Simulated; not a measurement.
Values for one crystal, relaxed and computed with DFT-PBE with PAW potentials; other levels are named.

| Quantity | Result |
|---|---|
| Volume per atom | 35.43 Å³ |
| Band gap | 0.83 eV (direct) |
| Formation energy from the elements (no fitted shifts) | -39 kJ/mol-atom |
| Electron effective mass | 0.11, 0.11, 0.32 mₑ (principal values) |
| Valence-band maximum | at L |
| Conduction-band minimum | at L (4 equivalent valleys) |
| Pressure derivative B′ | 4.5 |

Question: Which compound is it?
A. TePb, rock salt
B. RbCl, rock salt
C. KBr, rock salt
D. PbS, rock salt

Answer: A, TePb, rock salt

Space group Fm-3m (rock salt). Symmetry was held in the PBE relaxation. The volume moved by -18 % from the start of the relaxation. The references are the lowest solids computed at this level, not always the standard phases. Scalar-relativistic: spin–orbit coupling is off unless named, which matters more the heavier the elements.

Potentials: the later of the program's two PAW sets.
